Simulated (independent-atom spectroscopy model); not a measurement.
Angle-resolved photoemission from 2 nm SrTiO₃ on Si

Simulated: angle-resolved photoelectron peak ratio of a uniform film on a substrate, with effective attenuation lengths from TPP-2M inelastic mean free paths (nominal band gaps) corrected for elastic scattering by the single-scattering albedo, Dirac-Hartree-Slater cross sections, magic-angle geometry in the dipole approximation. Angles are from the surface normal. Film SrTiO₃ (4.64 g/cm³) on Si (2.33 g/cm³), photon energy 5414.7 eV, peaks Ti 1s (film) and Si 1s (substrate).

Attenuation lengths: 0.894 nm for the film peak in the film, 5.17 nm for the substrate peak in the film and 6.42 nm in the substrate.

The ratio is R = R∞·[1 − exp(−d/(L_f cos θ))]/exp(−d/(L_s cos θ)), with L_f and L_s the first two lengths and R∞ = 0.2006 the ratio of the bulk signals, which holds the third.

```csv
emission angle (°),film/substrate ratio
0,0.264
10,0.266
20,0.275
30,0.290
40,0.314
45,0.332
50,0.355
55,0.386
```
